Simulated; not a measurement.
C:
```
C
1.0
    3.44452     0.00000     0.00000
    0.00000     3.44452     0.00000
    0.00000     0.00000    26.00000
C
4
Direct
  0.80074   0.50000   0.50000
  0.19926   0.50000   0.50000
  0.50000   0.80074   0.50000
  0.50000   0.19926   0.50000
```
Free-standing layer in the xy plane with vacuum along z and no interaction between images.

Relaxed with PBE.

Q: All from plane-wave PAW PBE, unless another level is named. Give the electronic character.

A: metallic.

Q: Next, the work function?

A: 4.75 eV.

Space group P4/mmm. The layer was typed in or built on a layer type; whether it exists free-standing was not checked. It is flat by the symmetry kept. The PBE relaxation kept the symmetry of its start; its stability against distortions is not shown here.

Potentials: the later of the program's two PAW sets.
